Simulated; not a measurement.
## Trial inputs on Ba3SbP

All trials start from this input:

```yaml
crystal:
  lattice:
    - [6.113177, 0.0, 0.0]
    - [0.0, 6.113177, 0.0]
    - [0.0, 0.0, 6.113177]
  atoms:
    - { symbol: Ba, position: [0.0, 0.5, 0.5] }
    - { symbol: Ba, position: [0.5, 0.0, 0.5] }
    - { symbol: Ba, position: [0.5, 0.5, 0.0] }
    - { symbol: Sb, position: [0.0, 0.0, 0.0] }
    - { symbol: P, position: [0.5, 0.5, 0.5] }
basis:
  ecutwfc: 420
kpoints:
  mp_grid: { grid: [4, 4, 4] }
hamiltonian:
  xc: pbe
scf:
  occupations: { method: gaussian, width: 0.1 }
output:
  forces: true
  stress: true
  eigenvalues: true
```

Command:

```bash
dft run input.yaml --threads 1 --pin off --max-ram 1331MiB --backend cpu --events-out ev --progress --plain --runs-dir out
```

The run converges in 6 SCF iterations on 10 irreducible k-points: pressure -0.48 GPa, gap on the sampled k-points 0.39 eV.

Settings here are deliberately varied, not converged. Each trial's input is given as a difference from the reference's; energies are extrapolated to zero smearing where there is one, and pressure is positive in compression.

Trial 1:

```diff
 crystal:
+  symmetry: { time_reversal: false }
 basis:
-  ecutwfc: 420
+  ecutwfc: "31 Ry"
 kpoints:
-  mp_grid: { grid: [4, 4, 4] }
+  mp_grid: { grid: [1, 1, 1] }
 scf:
+  n_extra_bands: 0
+  max_iter: 57
```

The program refuses the input:

```text
Error: inconsistent input (crystal.symmetry.time_reversal, crystal.symmetry.detect): time_reversal: false is refused where crystal.symmetry.detect is not typed false — with detection left on, false cannot take time reversal from the run: detection, or the section that takes its place, decides whether it is kept …
```

Next try, with these keys changed back:

```diff
 crystal:
-  symmetry: { time_reversal: false }
```

The program refuses the input:

```text
Error: inconsistent input (scf.n_extra_bands, scf.occupations.method): n_bands = 25 leaves no empty band above the 25 bands per channel that the deck's 50 electrons occupy, and the occupations search for the Fermi level (a smearing at a finite width, or tetrahedra): a level found among occupied bands alone can fill a metal as an insulator …
```

Next try, with these keys changed back:

```diff
 scf:
-  n_extra_bands: 0
```

The run converges in 16 SCF iterations on 1 irreducible k-point: energy 2.11 eV per atom above the reference, pressure 10.07 GPa, no gap.

Trial 2:

```diff
 hamiltonian:
+  dispersion: none
 scf:
-  occupations: { method: gaussian, width: 0.1 }
+  occupations: { method: fermi_dirac }
```

The run converges in 6 SCF iterations on 10 irreducible k-points: pressure -0.47 GPa.

Trial 3:

```diff
 crystal:
   atoms:
-    - { symbol: Ba, position: [0.5, 0.0, 0.5] }
+    - { symbol: Ba, position: [0.5, 0.0, 0.5], spin: 4.0 }
 kpoints:
-  mp_grid: { grid: [4, 4, 4] }
+  mp_grid: { kspacing: 1.2 }
 hamiltonian:
-  xc: pbe
+  xc: pbesol
+  dispersion: none
 scf:
-  occupations: { method: gaussian, width: 0.1 }
+  occupations: { method: gaussian }
+  lower_state_search: "off"
 output:
+  populations: true
+magnetization:
+  spin_polarized: true
+accuracy: low
```

The run converges in 21 SCF iterations on 1 irreducible k-point: pressure 7.58 GPa, cell moment 5.94 μB.

Trial 4:

```diff
 kpoints:
-  mp_grid: { grid: [4, 4, 4] }
+  mp_grid: { grid: [1, 1, 1], shift: [0.5, 0.5, 0.5] }
 scf:
+  max_iter: 80
+  convergence: { dr2_threshold: "1e-9 eV" }
 output:
-  forces: true
+  forces: false
+magnetization:
+  spin_polarized: true
```

The run converges in 13 SCF iterations on 1 irreducible k-point: energy 616 meV per atom below the reference, pressure -1.86 GPa, gap on the sampled k-points 1.92 eV, cell moment 0.00 μB. It warns that no starting moments were given; that the SCF threshold is loose for the stress.

Trial 5:

```diff
 kpoints:
-  mp_grid: { grid: [4, 4, 4] }
+  mp_grid: { kspacing: 0.65 }
+  band_path: { path: [VBM, CBM], npoints: 5 }
 hamiltonian:
-  xc: pbe
+  xc: pbesol
 scf:
-  occupations: { method: gaussian, width: 0.1 }
+  occupations: { method: methfessel_paxton, width: 0.035 }
```

The run converges in 7 SCF iterations on 4 irreducible k-points: pressure -0.93 GPa, gap on the sampled k-points 0.24 eV.

Trial 6:

```diff
 hamiltonian:
-  xc: pbe
+  xc: lda
```

The run converges in 7 SCF iterations on 10 irreducible k-points: pressure -2.39 GPa, gap on the sampled k-points 0.22 eV.

Wall time of the runs with 5 atoms in the input, where recorded: PBE single point (4 runs), 5.7 to 17 s each; LDA single point, 13 s; PBEsol single point (2 runs), 12 to 29 s each. They ran on one thread (processor not recorded). This isn't a like-for-like benchmark. The program was a development build.
